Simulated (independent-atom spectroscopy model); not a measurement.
Simulated primary fluorescence of a thick homogeneous sample (Sherman equation, xraylib cascade cross sections); no secondary enhancement or detector response. Only a fixed set of main lines is modelled (Kα, Kβ; from Sc Lℓ, Lη, Lα, Lβ1-4,6,15, Lγ1-3; from Gd Mα and Mβ, which are rough), and Siegbahn partners within 80 eV are merged at their weighted mean. Lines under 1 keV or 0.3 % are left out. Conditions: 15 keV photons, incidence 60°, take-off 40° from the surface.

**Question.** Which composition gives this spectrum?

```
energy (keV)  relative intensity
       2.503                0.49
       2.838                17.5
       2.990                 7.4
       3.045                 1.2
       3.062                 3.7
       3.172                 1.8
       3.272                0.38
       3.329                0.56
       3.443                26.7
       3.553                0.56
       3.663                13.8
       3.734                10.6
       3.905                 4.0
       4.132                 1.7
       4.289                 3.1
       4.376                 2.1
       4.730                 1.5
       4.838               100.0
       5.263                70.9
       5.276                13.5
       5.363                21.4
       5.434                 1.2
       5.613                23.1
       6.054                12.6
       6.335                 8.4
```

A. CeSn₃Pd₂
B. Ce₂SnPd₂
C. CeSnPd
D. CeSn₄Pd₂

**Answer.** C. Assignments: 2.503 Pd Lℓ, 2.838 Pd Lα1,2, 2.990 Pd Lβ1, 3.045 Sn Lℓ, 3.062 Pd Lβ3,4, 3.172 Pd Lβ2,15, 3.272 Sn Lη, 3.329 Pd Lγ1, 3.443 Sn Lα1,2, 3.553 Pd Lγ2,3, 3.663 Sn Lβ1, 3.734 Sn Lβ3,4, 3.905 Sn Lβ2,15, 4.132 Sn Lγ1, 4.289 Ce Lℓ, 4.376 Sn Lγ2,3, 4.730 Ce Lη, 4.838 Ce Lα1,2, 5.263 Ce Lβ1, 5.276 Ce Lβ4, 5.363 Ce Lβ3, 5.434 Ce Lβ6, 5.613 Ce Lβ2,15, 6.054 Ce Lγ1, 6.335 Ce Lγ2,3. In a thick sample the intensity ratios also depend on absorption in the matrix, so the composition follows only by matching a full calculation.
